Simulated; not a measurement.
# CsCl-type ThMn

Computed with an electronic-structure code (plane waves, PAW, 420 eV cutoff): LDA, scalar-relativistic, collinear spin, 10×10×10 k-mesh, Gaussian smearing of 0.05 eV. The datasets are the program's generated set soft_2.

```
Th Mn
1.0
     3.41542    0.00000    0.00000
     0.00000    3.41542    0.00000
     0.00000    0.00000    3.41542
Th Mn
1 1
Direct
  0.00000 0.00000 0.00000
  0.50000 0.50000 0.50000
```

This is a trial structure made by placing the elements on a prototype's sites, so it needn't be the stable form.

Magnetic state: ferromagnetic, site spin moments Th -0.15; Mn 1.80 μB.

The cell is relaxed to zero pressure at this level.

The cell has space group Pm-3m (read at 0.01 Å). In it the stress is 0.00, 0.00, 0.00, 0.00, 0.00, 0.00 GPa and the largest force component 0.000 eV/Å. Each change below starts from this cell, without further relaxation. Stress is in GPa, positive in compression, in the order xx, yy, zz, yz, xz, xy; energies are counted from the cell above and are free energies with the smearing's entropy, which match forces and stress in a metal.

What happens when atom 2 (Mn) is moved by 0.12 Å along z?

The energy changes by 6.8 meV per cell, and the force on it along the shift is -0.129 eV/Å (−F/u = 1.08 eV/Å²). Stress: 0.18, 0.18, -0.02, 0.00, 0.00, 0.00. Spin moments: Th -0.14; Mn 1.77 μB.
```
atom  Fx (eV/Å)     Fy      Fz
 Th1      0.000  0.000   0.129
 Mn2      0.000  0.000  -0.129
```
In a harmonic crystal the energy would rise by −½F·u = ½ × 1.08 × 0.12² eV = 7.7 meV, close to the run's value; the rest is anharmonic or numerical.

What stress follows from an engineering strain of 3 % in xy, atoms carried along?

-0.02, -0.02, 0.04, 0.00, 0.00, 0.99 GPa; the energy changes by -4.0 meV per cell.
The stress changes with the wrong sign for a stable crystal (a clamped-atom constant of about -33 GPa), so the cell is unstable against this strain on this mesh; in a metal a finer mesh can change the sign.

The equation of state at this level isn't smooth, a sign that the magnetic state shifts with volume and isn't converged in the mesh. For elements this heavy, spin–orbit coupling would shift levels and gaps; it isn't included here. Site moments are of spin, integrated over atomic spheres. A displaced or strained copy of the relaxed cell lay 2.1 meV/atom lower, so the structure isn't a true minimum at this level, unless the mesh, which matters in a metal, makes it so. Only parallel moments were tried, so the real magnetic order may be another.

Run times: 7 of the runs behind this (inputs of 2 atoms) took 5.5 to 16 s of wall time each (median 6.1 s), on 4 threads (processor not recorded). The program was a development build.
